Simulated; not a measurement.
Nb3Al, in the lowest among the structures calculated here: Pm-3n (No. 223), cP8, A15 (Cr3Si type); a = 5.143 Å, b = 5.143 Å, c = 5.143 Å, α = 90.00°, β = 90.00°, γ = 90.00°; Al 2a (0.000, 0.000, 0.000); Nb 6c (0.000, 0.500, 0.250). All values below come from PBEsol (plane waves to 420 eV, PAW, scalar-relativistic). Element references, the lowest calculated here: Nb (Im-3m), Al (Fm-3m).

Question: What formation energy of this Pm-3n form of Nb3Al from the elements does PBEsol give?

Answer: -0.18 eV/atom.

Question: Is it stable against the other phases calculated?

Answer: Yes: the most favourable decomposition, Nb3Al → 0.33 NbAl3 + 2.67 Nb (NbAl3 I4/mmm, Nb Im-3m), costs 0.04 eV/atom.

Question: Over what range of chemical potentials is Nb3Al stable among the phases calculated here? Give the corners of its window as Δμ = μ − μ(element).

Answer: 
```csv
in equilibrium with,Δμ(Al) (eV),Δμ(Nb) (eV)
Nb,-0.7,0.0
NbAl3,-0.5,-0.1
```

Before rounding, Σ nΔμ at every corner equals the formation energy, about -0.7 eV per formula unit; the corners carry the error of several atoms' energies, a few 0.01 eV.

Hull of the energies calculated here, no anion corrections, zero temperature, no zero-point energy; an uncalculated phase could lie lower. The sigma phase Nb2Al, which borders Nb3Al in the real phase diagram, is not included, so the true window can be narrower and the margin against decomposition smaller. Values are rounded to 0.01 eV/atom. The compounds carry no spin polarisation.
